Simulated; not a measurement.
Q: Each is relaxed and computed with r²SCAN in a plane-wave PAW code. Which alone has a direct gap?
A) SmOF, R-3m (Sm on 6c, O on 6c, F on 6c)
B) RbLuO2, R-3m (Rb on 3a, Lu on 3b, O on 6c)
C) KTlO2, R-3m (K on 3b, Tl on 3a, O on 6c)
D) ScOF, P2_1/c (Sc on 4e, O on 4e, F on 4e)

A: A, SmOF, R-3m (Sm on 6c, O on 6c, F on 6c). SmOF: gap 0.96 eV (direct); KTlO2: gap 1.30 eV (indirect); ScOF: gap 5.04 eV (indirect); RbLuO2: gap 3.79 eV (indirect). Caveat: open 4f shells can settle in a state that is not the lowest. Spin orders computed, not proven ground states: SmOF, R-3m (Sm on 6c, O on 6c, F on 6c) ferromagnetic. Standing as an ambient phase not checked: SmOF, R-3m (Sm on 6c, O on 6c, F on 6c); KTlO2, R-3m (K on 3b, Tl on 3a, O on 6c); ScOF, P2_1/c (Sc on 4e, O on 4e, F on 4e); RbLuO2, R-3m (Rb on 3a, Lu on 3b, O on 6c). All cells were relaxed under the symmetry of their starts (and spin orders); stability against distortions was not tested throughout. Rows with no word on spin ran without spin polarisation. No Hubbard U is applied. Scalar-relativistic: spin–orbit coupling is off unless named, which matters more the heavier the elements.

Potentials: the later of the program's two PAW sets.
